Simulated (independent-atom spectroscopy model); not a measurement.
Calculated: angle-resolved photoelectron peak ratio of a uniform film on a substrate, with effective attenuation lengths from TPP-2M inelastic mean free paths (nominal band gaps) corrected for elastic scattering by the single-scattering albedo, Dirac-Hartree-Slater cross sections, magic-angle geometry in the dipole approximation. Angles are from the surface normal. Film Pt (19.6 g/cm³) on Si (2.33 g/cm³), photon energy 9251.7 eV, peaks Pt 3p3/2 (film) and Si 1s (substrate).

Attenuation lengths: 4.64 nm for the film peak in the film, 5.15 nm for the substrate peak in the film and 12.1 nm in the substrate.

**Question.** The model is R = R∞·[1 − exp(−d/(L_f cos θ))]/exp(−d/(L_s cos θ)), with L_f and L_s the lengths of the film and substrate peaks in the film, and R∞ = 2.672 the ratio of the two bulk signals. How thick is the film?

```
emission angle (°)  film/substrate ratio
                 0                  7.90
                10                  8.12
                20                  8.84
                30                  10.3
                40                  13.2
                45                  15.6
                50                  19.4
                55                  25.6
```

**Answer.** d = 6.9 nm. At normal emission 1 − exp(−d/L_f) = 0.774 and exp(−d/L_s) = 0.262, which gives R ≈ 7.90.
